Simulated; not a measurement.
## Si3Ni and its competing phases

Theory: DFT PBE, scalar-relativistic, plane waves, PAW. Settings: cutoff 420 eV, Γ-centred meshes spaced at most about 0.3 Å⁻¹, and about 0.25 Å⁻¹ or finer for metals (2π included), Gaussian smearing. No spin polarisation.

The zero of energy is the elements' standard structures at the same level; no fitted shifts are applied.

All energies are static (0 K, no zero-point motion).

The competitors are the elements and 6 reference phases of this chemical system (from databases or known types: Si2Ni, Si2Ni3, Si3Ni, SiNi, SiNi2, SiNi3), relaxed at the same level; some compounds that the Crystallography Open Database lists (Si12Ni31) aren't among them, so the margin is a lower bound.

The candidate was reached from: Cr3Ga type (Pm-3n).

```cif
data_structure
_symmetry_space_group_name_H-M 'P 1'
_symmetry_Int_Tables_number 1
_cell_length_a 4.7312
_cell_length_b 4.7312
_cell_length_c 4.7312
_cell_angle_alpha 90.000
_cell_angle_beta 90.000
_cell_angle_gamma 90.000
_cell_volume 105.90
loop_
_atom_site_label
_atom_site_type_symbol
_atom_site_fract_x
_atom_site_fract_y
_atom_site_fract_z
_atom_site_occupancy
Si1 Si 0.25000 0.00000 0.50000 1
Si2 Si 0.50000 0.75000 0.00000 1
Si3 Si 0.75000 0.00000 0.50000 1
Si4 Si 0.50000 0.25000 0.00000 1
Si5 Si 0.00000 0.50000 0.75000 1
Si6 Si 0.00000 0.50000 0.25000 1
Ni1 Ni 0.00000 0.00000 0.00000 1
Ni2 Ni 0.50000 0.50000 0.50000 1
```

The lowest competing mixture at this composition:

```
phase      space group             source  share of atoms  ΔE_f (eV/atom)
   Si                -            element          0.2500         -0.0007
Si2Ni  Fm-3m (No. 225)  Materials Project          0.7500          -0.355
```

The lowest database cell of Si (-0.0007) lies slightly below the reference, hence the non-zero entry.

**Question.** What are the hull's energy here, the candidate's formation energy and its margin?

**Answer.** The hull lies at -0.266 eV/atom, the weighted sum of the last column. The candidate has 0.272 eV/atom, which is at least 0.54 eV/atom above it. The candidate matches no cell in the subsets of the Crystallography Open Database and the Materials Project at hand. The margin is far too high for a likely synthesis. It has the A15 type. It holds Si–Si chains (shortest 2.37 Å).
